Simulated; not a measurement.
BaTiO₃:
```
BaTiO3
1.0
    3.93514     0.00000     0.00000
    0.00000     3.93514     0.00000
    0.00000     0.00000     3.93514
Ba Ti O
1 1 3
Cartesian
  1.96757   1.96757   1.96757
  0.00000   0.00000   0.00000
  1.96757   0.00000   0.00000
  0.00000   1.96757   0.00000
  0.00000   0.00000   1.96757
```

Relaxed with LDA. Special points in fractions of this cell's reciprocal vectors: Γ (0.000, 0.000, 0.000); X (0.000, 0.500, 0.000); M (0.500, 0.500, 0.000); R (0.500, 0.500, 0.500).

Q: List the band energies nearest the valence-band maximum at these points for DFT-LDA with PAW potentials.

A: In eV from the valence-band maximum; about four levels below and three above (degenerate sets whole), none deeper than 8.9 eV; points with the same levels are listed once.

| k | below | above |
|---|---|---|
| Γ | -1.21 -1.21 -1.21 -0.04 -0.04 -0.04 | 1.83 1.83 1.83 |
| X | -1.89 -1.89 -0.66 -0.66 | 1.98 3.77 3.77 |
| M | -1.67 -0.79 -0.79 -0.05 | 3.79 3.79 4.23 |
| R | -2.30 -2.30 -2.30 0.00 0.00 0.00 | 4.52 4.52 4.52 |

Space group Pm-3m (cubic perovskite). This is a known high-temperature phase of the composition, computed here at zero pressure and temperature. Symmetry was held in the LDA relaxation. At this level the phase is dynamically unstable (imaginary phonons). No spin polarisation was allowed. Spin–orbit coupling is left out wherever it is not named.

Potentials: the earlier of the program's two PAW sets. The files were generated under PBE; for other functionals the program regenerates the frozen cores, and for LDA and PBEsol the local potential too.
